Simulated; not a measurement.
ZnGa₂S₄:
Space group I-4 (No. 82); a = 5.2586 Å, b = 5.2586 Å, c = 10.3337 Å, α = 90.00°, β = 90.00°, γ = 90.00°

```json
[
 {"atom": "Zn", "site": "2d", "symmetry": "-4..", "x": "0.5000", "y": "0.0000", "z": "0.2500"},
 {"atom": "Ga", "site": "2a", "symmetry": "-4..", "x": "0.0000", "y": "0.0000", "z": "0.0000"},
 {"atom": "Ga", "site": "2c", "symmetry": "-4..", "x": "0.0000", "y": "0.5000", "z": "0.2500"},
 {"atom": "S", "site": "8g", "symmetry": "1", "x": "0.2565", "y": "0.2631", "z": "0.1181"}
]
```
(The calculation used a cell of 7 atoms; values per cell refer to that cell.)

Relaxed at zero pressure with PBEsol (plane waves, PAW).

Q: The volume is raised by 3 % and shape and atoms relax at that volume. What pressure results, and how do the axes share the change?

A: -1.3 GPa; a 1.1 %, b 1.1 %, c 0.9 %; the energy rises by 3 meV/atom.

Q: The gap sampled on the k-mesh is 2.32 eV before. And after?

A: 2.24 eV.

Q: Give the new structure.

A: 
Space group I-4 (No. 82); a = 5.3140 Å, b = 5.3140 Å, c = 10.4229 Å, α = 90.00°, β = 90.00°, γ = 90.00°

| atom | site | symmetry | x | y | z |
|---|---|---|---|---|---|
| Zn | 2d | -4.. | 0.5000 | 0.0000 | 0.2500 |
| Ga | 2a | -4.. | 0.0000 | 0.0000 | 0.0000 |
| Ga | 2c | -4.. | 0.0000 | 0.5000 | 0.2500 |
| S | 8g | 1 | 0.2526 | 0.2597 | 0.1196 |

The phase is kept; no other phase was compared at this pressure.

The workflow started from a Materials Project entry (that database holds measured and hypothetical structures alike); the Crystallography Open Database copy checked does not list it. Its standing as an ambient phase is unchecked. The PBEsol relaxation kept the symmetry of its start; its stability against distortions is not shown here. Scalar-relativistic: spin–orbit coupling is off unless named, which matters more the heavier the elements.

Potentials: the later of the program's two PAW sets.
